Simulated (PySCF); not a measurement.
## What different calculations give for CH3Cl2Si (SMILES C[Si](Cl)Cl, multiplicity 2)

**Molecular properties.** Dipole moment: 2.03 D (PBE/def2-TZVPD, PySCF) [1]. Dipole moment: 2.10 D (PBE0/def2-TZVPD, PySCF) [1]. Dipole moment: 2.06 D (r2SCAN/def2-TZVPD, PySCF) [1]. Mean static polarisability: 73.6 bohr³ (PBE/def2-TZVPD, PySCF) [1]. Mean static polarisability: 70.3 bohr³ (PBE0/def2-TZVPD, PySCF) [1]. Mean static polarisability: 70.7 bohr³ (r2SCAN/def2-TZVPD, PySCF) [1].

[1] gas phase, geometry PBE0-D3(BJ)/def2-SVP.

Each value carries the errors of the level beside it; levels differ from row to row.
